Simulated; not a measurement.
A run. Input:

Input:
```yaml
crystal:
  lattice:
    - [0.0, 1.9916111681, 1.9916111681]
    - [1.9916111681, 0.0, 1.9916111681]
    - [1.9916111681, 1.9916111681, 0.0]
  atoms:
    - { symbol: Al, position: [0.0, 0.0, 0.0] }
kpoints:
  mp_grid: { grid: [18, 18, 18] }
  band_path:
    path:
      - [[0.0, 0.0, 0.0], [0.5, 0.0, 0.5], [0.625, 0.25, 0.625]]  # Γ-X-U
      - [[0.375, 0.375, 0.75], [0.0, 0.0, 0.0], [0.5, 0.5, 0.5], [0.5, 0.25, 0.75], [0.5, 0.0, 0.5]]  # K-Γ-L-W-X
    npoints: 18
basis: { xc_grid: 2 }
hamiltonian:
  xc: lda
  pseudopotentials: { paw: { folder: ./paw }, kind: paw }
scf:
  n_extra_bands: 8
  convergence: { dr2_threshold: 0.0000000001 }
  occupations: { method: gaussian, width: 0.1 }
checkpoint: { write: metal.run }
output:
  forces: true
  stress: true
  eigenvalues: true
  cutoff_correction: 700 eV
  dos:
    e_range: [-15.0, 12.0]
    de: 0.05
    nscf_kmesh: { grid: [27, 27, 27] }
    projected: { site_lists: { cell: [Al] } }
```

Output (shortened):

```
Pseudopotential: Al, paw, valence charge 3
Functional definition: SPW92
Crystal: 1 atoms, lattice volume = 15.800 Å³
Basis set: ecut = 420 eV, 331 PW (Γ), exchange–correlation on 40×40×40 points (8 copies of the dense FFT grid, shifted against one another)
Bands: 10, of which v1, the nominal top of the filled ones, is band 2 counted from 1 (1 counted from 0)
Symmetry: 48 space group operations
Space group: Fm-3m (ITA 225), of the structure as read, at distance tolerance 2.5e-5 Å
k-points: 195 of 5832
SCF iter   1: F=—  HF=-512.931641 eV  |F-HF|=—  |Δ(HF+E_count)|=         —  Δρ=2.14e-2  dr2=7.43e-2  ethr=3.10e-3  ⟨swp⟩=4.3  Hψ=13374  notcnv=0  defer=22
preconditioner: auto → none
SCF iter   2: F=—  HF=-512.888630 eV  |F-HF|=—  |Δ(HF+E_count)|=   4.30e-2  Δρ=1.02e-2  dr2=1.67e-2  ethr=2.48e-3  ⟨swp⟩=1.0  Hψ=3510  notcnv=0  defer=74
SCF iter   3: F=—  HF=-512.875915 eV  |F-HF|=—  |Δ(HF+E_count)|=   1.27e-2  Δρ=1.68e-4  dr2=3.98e-6  ethr=5.58e-4  ⟨swp⟩=1.0  Hψ=1380  notcnv=0  defer=235
SCF iter   4: F=—  HF=-512.875915 eV  |F-HF|=—  |Δ(HF+E_count)|=   2.83e-7  Δρ=1.22e-5  dr2=1.19e-8  ethr=1.33e-7  ⟨swp⟩=2.1  Hψ=1663  notcnv=0  defer=235
SCF iter   5: F=—  HF=-512.875915 eV  |F-HF|=—  |Δ(HF+E_count)|=   1.85e-7  Δρ=6.31e-7  dr2=5.56e-11  ethr=3.33e-12  ⟨swp⟩=8.1  Hψ=9644  notcnv=0
SCF iter   6: F=-512.875915 eV  HF=-512.875915 eV  |F-HF|=1.14e-13  |Δ(HF+E_count)|=  2.26e-11  Δρ=6.23e-8  dr2=3.73e-13  ethr=1.85e-12  ⟨swp⟩=1.7  Hψ=4257  notcnv=0
SCF 1 converged in 6 iterations: F = -512.875915 eV  dr2 = 3.73e-13
NSCF: frozen V_eff on 110 k-points
NSCF: frozen V_eff on 560 k-points
SCF converged after 6 iterations
Free energy (F): -512.875915 eV
Harris-Foulkes:  -512.875915 eV  (|F-HF|=1.14e-13)
Internal energy: -512.872931 eV  (E = F + TS)
E sigma→0 (E₀):  -512.874423 eV
Entropy (-TS):   -0.002984 eV (-2.984 meV/atom)
Estimated correction to a cutoff of 700 eV: -0.000340 eV
Fermi energy:    8.173225 eV
--- Per-component energies (eV) ---
  E_band       = 10.976749
  E_kinetic    = 23.222921
  E_local      = 10.558592  (includes V_loc(G=0)·N_el)
  E_nonlocal   = 10.733395
  E_hartree    = 0.103833
  E_xc         = -37.699226
  E_vxc        = -29.871475  (∫ρ·V_xc dr)
  E_paw        = -445.262377  (= ΣΔE_a)
  E_vpaw       = -3.874344  (= ΣTr[D̂ρ^β])
  E_aug_tail   = -0.000005  (compensation charges beyond the density's cutoff)
  E_ewald      = -74.585781
  E_core_change = 0.055717  (= ΣΔE_core)
  E_smearing   = -0.002984  (= −TS)
  E_closure    = 0.000000  (closes the sum)
  Σ components = -512.875915   (vs F -512.875915, Δ=0.00e0)
  [band-id]    e_kinetic+e_local+e_nonlocal+2·e_hartree+e_vxc+e_vpaw+e_augmentation_tail = 10.976749   (vs E_band 10.976749, Δ=2.55e-7)
--- Forces (eV/Å), atoms counted from 1 ---
  atom   1  Al     0.00000000     0.00000000     0.00000000
  max |Σ_I F_I| component: 0.0 eV/Å
--- Stress (GPa, compression-positive) ---
        0.004282       0.000000       0.000000
        0.000000       0.004282       0.000000
        0.000000       0.000000       0.004282
  P = ⅓ Tr σ = 0.0043 GPa (0.043 kbar)
--- Band table (eV; the first three rows and the last of 195) ---
  k-point 0: bands = ["-3.2126", "20.8860", "20.8860", "20.8860", "22.6529", "22.6529", "22.6529", "25.1675", "27.6357", "27.6357"]
  k-point 1: bands = ["-3.1265", "19.4322", "20.6144", "20.6144", "23.0555", "23.0555", "23.2007", "26.0155", "27.1907", "27.1907"]
  k-point 2: bands = ["-2.8685", "17.2048", "20.1358", "20.1358", "23.2900", "23.8961", "23.8961", "26.2340", "26.2340", "27.9978"]
  k-point 194: bands = ["6.8588", "7.8001", "8.1511", "9.6318", "22.8882", "24.3391", "25.6314", "27.4001", "35.1176", "40.3741"]
```

Cost: roughly 7 core-seconds on shared cores.

Symmetry was held in the LDA relaxation.

Potentials: the earlier of the program's two PAW sets. The files were generated under PBE; for other functionals the program regenerates the frozen cores, and for LDA and PBEsol the local potential too.

The program is a plane-wave DFT code.
